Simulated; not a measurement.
## NiRuN$_{2}$, first-principles data

NiRuN$_{2}$:
```
NiRuN2
1.0
    1.40802     0.81292     6.10650
   -1.40802     0.81292     6.10650
    0.00000    -1.62584     6.10650
Ru Ni N
1 1 2
Direct
  0.50000   0.50000   0.50000
  0.00000   0.00000   0.00000
  0.90224   0.90224   0.90224
  0.09776   0.09776   0.09776
```

Space group R-3m (No. 166); conventional cell a = b = 2.8160 Å, c = 18.3195 Å, α = β = 90.00°, γ = 120.00°.

Method: DFT-PBE with PAW potentials. Geometry: relaxed at this level of theory. Other levels are named where they apply.

### Cell and energy

- Volume per atom: 10.48 Å³
- Density: 7.44 g/cm³
- Formation energy from the elements (no fitted shifts): 0.52 eV/atom

### Electronic structure

Electronic character: metallic (no gap)
Density of states at the Fermi level: 1.1 states/eV per atom (mean over ±0.08 eV)

### Magnetism

* **Magnetic order**: non-magnetic (starting moments vanished)

The start of the workflow was typed in or built on a structure type; neither database checked (COD, Materials Project) lists it. Its standing as an ambient phase is unchecked. The cell was relaxed with PBE under the symmetry of its start; its stability against distortions is not shown here. The workflow began spin-polarised and lost its moments. Its formation energy is positive at this level, so the cell may be metastable or incomplete. The references are the lowest solids computed at this level, not always the standard phases (solids in place of the gases). Spin–orbit coupling is left out wherever it is not named.

Potentials: the earlier of the program's two PAW sets.
